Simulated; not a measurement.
Task: Ti3AlC (anti-perovskite, Pm-3m) is relaxed with DFT-PBE with PAW potentials. What lattice parameters of the conventional cell result?

Result: a = 4.179 Å.

Task: Is it a metal or does it have a gap at this level?

Result: No gap at this level.

The workflow started from a Materials Project entry (that database holds measured and hypothetical structures alike); the Crystallography Open Database copy checked does not list it. Its standing as an ambient phase is unchecked. Symmetry was held in the PBE relaxation; of distortions, only those at the zone centre were tested. No spin polarisation was allowed.

Potentials: the later of the program's two PAW sets.
